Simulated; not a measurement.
KNbO3:
Space group Pm-3m (No. 221); a = 4.0265 Å, b = 4.0265 Å, c = 4.0265 Å, α = 90.00°, β = 90.00°, γ = 90.00°

```
atom  site  symmetry       x       y       z
----  ----  --------  ------  ------  ------
K       1b      m-3m  0.5000  0.5000  0.5000
Nb      1a      m-3m  0.0000  0.0000  0.0000
O       3d    4/mm.m  0.0000  0.0000  0.5000
```

Relaxed with PBE. 

Q: HSE06 on this cell (PAW) gives a gap of 2.75 eV. What does PBE give?

A: 1.53 eV.

Cost on shared cores: the PBE run (SCF on a 7×7×7 mesh, then bands and DOS) about 24 core-seconds (a rough figure), the HSE06 run (SCF on 4×4×4, then a few points) around 80 core-seconds (rough); the tasks are unlike.

This is a known high-temperature phase of the composition, computed here at zero pressure and temperature. The PBE relaxation kept the symmetry of its start. At this level the phase is dynamically unstable (imaginary phonons). No spin polarisation was allowed. Spin–orbit coupling is left out wherever it is not named.

Potentials: the later of the program's two PAW sets.

The program is a plane-wave DFT code.
